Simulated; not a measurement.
Total density of states per atom from DFT-PBE with PAW potentials, in 0.25 eV bins, energy from the Fermi level:

| E (eV) | states/eV/atom |
|---|---|
| -7.85 | 0.23 |
| -7.60 | 0.21 |
| -7.35 | 0.23 |
| -7.10 | 0.29 |
| -6.85 | 0.38 |
| -6.60 | 0.12 |
| -6.35 | 0.22 |
| -6.10 | 0.25 |
| -5.85 | 0.19 |
| -5.60 | 0.17 |
| -5.35 | 0.15 |
| -5.10 | 0.14 |
| -4.85 | 0.12 |
| -4.60 | 0.11 |
| -4.35 | 0.19 |
| -4.10 | 0.19 |
| -3.85 | 0.19 |
| -3.60 | 0.20 |
| -3.35 | 0.21 |
| -3.10 | 0.46 |
| -2.85 | 0.61 |
| -2.60 | 0.33 |
| -2.35 | 0.50 |
| -2.10 | 1.21 |
| -1.85 | 1.33 |
| -1.60 | 0.68 |
| -1.35 | 0.42 |
| -1.10 | 0.02 |
| -0.85 | 0.00 |
| -0.60 | 0.22 |
| -0.35 | 1.29 |
| -0.10 | 0.51 |
| 0.15 | 0.46 |
| 0.40 | 0.57 |
| 0.65 | 0.55 |
| 0.90 | 0.64 |
| 1.15 | 0.42 |
| 1.40 | 0.67 |
| 1.65 | 0.58 |
| 1.90 | 0.22 |
| 2.15 | 0.42 |
| 2.40 | 0.88 |
| 2.65 | 0.91 |
| 2.90 | 0.75 |
| 3.15 | 0.89 |
| 3.40 | 0.15 |
| 3.65 | 0.80 |
| 3.90 | 0.58 |
| 4.15 | 0.81 |
| 4.40 | 1.08 |

Problem. Which compound is it?
A. ScAs4Ge2, MA2Z4 (octahedral core, outer Z over the far inner Z)-type layer
B. NbAs4Ge2, MA2Z4 (prismatic core, outer Z over the empty site)-type layer
C. FGe, capped honeycomb (chair)-type layer
D. Ge, P-4m2 layer

Solution. D, Ge, P-4m2 layer

The layer was typed in or built on a layer type; whether it exists free-standing was not checked. The PBE relaxation kept the symmetry of its start; whether a distortion lowers the energy is not shown. Scalar-relativistic: spin–orbit coupling is off unless named, which matters more the heavier the elements.

Potentials: the later of the program's two PAW sets.
